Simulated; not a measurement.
Settings compared: LiAl₂BrO₆

Input:

```yaml
crystal:
  lattice:
    - [5.247776, 0.0, 0.0]
    - [-2.623888, 4.544711, 0.0]
    - [0.0, 0.0, 7.364016]
  atoms:
    - { symbol: Li, position: [0.0, 0.0, 0.0] }
    - { symbol: Al, position: [0.3333, 0.6667, 0.0] }
    - { symbol: Al, position: [0.6667, 0.3333, 0.0] }
    - { symbol: O, position: [0.0, 0.63615, 0.1334] }
    - { symbol: O, position: [0.36385, 0.36385, 0.1334] }
    - { symbol: O, position: [0.63615, 0.0, 0.1334] }
    - { symbol: O, position: [0.36385, 0.0, 0.8666] }
    - { symbol: O, position: [0.63615, 0.63615, 0.8666] }
    - { symbol: O, position: [0.0, 0.36385, 0.8666] }
    - { symbol: Br, position: [0.0, 0.0, 0.5] }
  symmetry: { tolerance: 0.0003 }
kpoints:
  mp_grid: { grid: [4, 4, 3], shift: [0, 0, 0] }
magnetization:
  spin_polarized: false
scf:
  occupations: { method: fermi_dirac }
hamiltonian:
  pseudopotentials: { kind: paw }
  xc: r2scan
total_charge: -1
basis:
  ecutwfc: 500
output:
  forces: true
  stress: true
  eigenvalues: true
  write_density: true
  write_potential: true
  elf: true
  volumetric_format: npy
```

Run with:

```bash
dft run input.yaml --threads 1 --pin off --max-ram 2560MiB --backend cpu --events-out ev --progress --plain --runs-dir out
```

Origin of the cell: a known structure type with other elements, at an estimated volume, so it need not be a known compound.

The smearing width isn't typed, so it takes its default of 0.1 eV.

Output of this run (shortened):

```
Warning: the atoms were moved onto the symmetric positions of the space group found under crystal.symmetry.tolerance 3.0e-4 (fractional; no operation is sought that the atoms, as they stand i […]
Pseudopotentials: kind: paw
Pseudopotential: Li, paw, valence charge 3, recommended cutoff 500 eV (meta_gga), Li.paw
Pseudopotential: Al, paw, valence charge 3, recommended cutoff 500 eV (meta_gga), Al.paw
Pseudopotential: O, paw, valence charge 6, recommended cutoff 500 eV (meta_gga), O.paw
Pseudopotential: Br, paw, valence charge 7, recommended cutoff 500 eV (meta_gga), Br.paw
Functional definition: r2SCAN
  exchange = r2scan_x(k0 = k0, k1 = k1, a1 = a1)
  correlation = r2scan_c
Crystal: 10 atoms, lattice volume = 175.629 Å³
Basis set: ecut = 500 eV, 4527 PW (Γ), exchange–correlation on 160×160×216 points (64 copies of the dense FFT grid, shifted against one another)
[… 15 lines left out …]
Initial density: superposition of atomic densities (neutral atoms scaled as one to the charged cell's electrons: chi_scale 0, normalization atom), corrected by the library's trained network
Functional: x = r2scan, c = r2scan; τ floored in thin density (d = 2e-4 eV/Å³)
SCF iter   1: F=—  HF=-7486.630754 eV  Δρ=4.65e-2  dr2=8.08e0  dr2_τ=1.47e-1  defer=18
SCF iter   2: F=—  HF=-7485.159154 eV  Δρ=1.76e-2  dr2=3.26e-1  dr2_τ=1.53e-1  defer=24
SCF iter   3: F=—  HF=-7485.214340 eV  Δρ=9.95e-3  dr2=3.26e-1  dr2_τ=8.91e-3  defer=24
SCF iter   4: F=—  HF=-7485.222853 eV  Δρ=8.12e-3  dr2=4.22e-1  dr2_τ=9.54e-3  defer=24
SCF iter   5: F=—  HF=-7485.202424 eV  Δρ=3.33e-3  dr2=1.90e-2  dr2_τ=5.42e-4  defer=23
SCF iter   6: F=—  HF=-7485.202323 eV  Δρ=9.83e-4  dr2=1.41e-3  dr2_τ=6.33e-5  defer=23
SCF iter   7: F=—  HF=-7485.202382 eV  Δρ=2.04e-4  dr2=4.59e-5  dr2_τ=4.43e-6  defer=23
SCF iter   8: F=—  HF=-7485.202520 eV  Δρ=5.13e-5  dr2=1.88e-5  dr2_τ=3.03e-7  defer=23
SCF iter   9: F=—  HF=-7485.202520 eV  Δρ=2.61e-5  dr2=3.08e-6  dr2_τ=7.71e-8  defer=23
SCF iter  10: F=—  HF=-7485.202520 eV  Δρ=7.01e-6  dr2=2.29e-7  dr2_τ=1.45e-9  defer=23
SCF iter  11: F=-7485.202520 eV  HF=-7485.202520 eV  Δρ=1.28e-6  dr2=7.94e-9  dr2_τ=9.56e-11
SCF 1 converged in 11 iterations: F = -7485.202520 eV  dr2 = 7.94e-9
SCF converged after 11 iterations
Free energy (F): -7485.202520 eV
Harris-Foulkes:  -7485.202520 eV  (|F-HF|=7.00e-9)
Internal energy: -7484.724458 eV  (E = F + TS)
E sigma→0 (E₀):  -7484.963489 eV
Entropy (-TS):   -0.478061 eV (-47.806 meV/atom)
Fermi energy:    -0.486118 eV
--- Per-component energies (eV) ---
  E_band       = -412.449356
  E_kinetic    = 1252.133728
  E_local      = -4343.525714  (includes V_loc(G=0)·N_el)
  E_nonlocal   = 340.158286
  E_hartree    = 1681.474764
  E_xc         = -773.462090
  E_vxc        = -828.466743  (∫ρ·V_xc dr)
  E_paw        = -4194.037693  (= ΣΔE_a)
  E_vpaw       = -249.738876  (= ΣTr[D̂ρ^β])
  E_aug_tail   = 0.005882  (compensation charges beyond the density's cutoff)
  E_vtau       = 54.030227  (kinetic-family band-sum trace: ∫τ·v_τ [+ j·A + Jᵃ·Aᵃ] dr)
  E_ewald      = -1447.001565
  E_core_change = -0.470055  (= ΣΔE_core)
  E_smearing   = -0.478061  (= −TS)
  E_deformation_potential = -8.725121  (in the stress; not in F)
  Σ components = -7485.202520   (vs F -7485.202520, Δ=0.00e0)
--- Forces (eV/Å), atoms counted from 1 ---
[… 5 lines left out …]
  atom   6  O     -0.763305    -0.000000    -1.615131
  atom   7  O      0.763305     0.000000     1.615131
  atom   8  O     -0.381652    -0.661041     1.615131
  atom   9  O     -0.381652     0.661041     1.615131
  atom  10  Br    -0.000000    -0.000000    -0.000000
  max |Σ_I F_I| component: 2.22e-16 eV/Å
--- Stress (GPa, compression-positive) ---
       -9.480518       0.000000       0.000000
        0.000000      -9.480518      -0.000000
        0.000000      -0.000000     -15.083264
  P = ⅓ Tr σ = -11.3481 GPa (-113.481 kbar)
```

The same input was run again with these changes:

1. `kpoints.mp_grid.shift` [0, 0, 0] → [0.5, 0.5, 0.5]; `kpoints.mp_grid.grid` [4, 4, 3] → [5, 5, 4]; `basis.ecutwfc` 500 → "40.4 Ry"
2. `accuracy` default → medium
3. `hamiltonian.dispersion` default → d4; `scf.algorithm` default → density_mixing
4. `basis.ecutwfc` 500 → "40 Ry/bohr"; `scf.max_iter` default → 75

```
 run            end  SCF iterations  P (GPa)  max force component (eV/Å)  moment (μB)  ΔE(σ→0) (meV/atom)
base      converged              11        –                       1.615            –                   0
   1      converged              11        –                       1.614            –               -0.86
   2      converged              11        –                       1.615            –                0.00
   3      converged              11        –                       1.619            –                   –
   4  input refused               0        –                           –            –                   –
```

Energies are compared only where functional, datasets, charge and starting cell are the same.

Caveats of the base run: charged cell with a uniform background, whose pressure depends on convention; no moments, though an odd count or open d shells may carry them; the k mesh is coarse if the cell is a metal.

Run 1: the k mesh keeps only part of the crystal's symmetry.

The base run ran for 21 s on 1 thread of Arm Neoverse V1, on a shared host, peak memory 0.78 GiB, from the program's own first density.
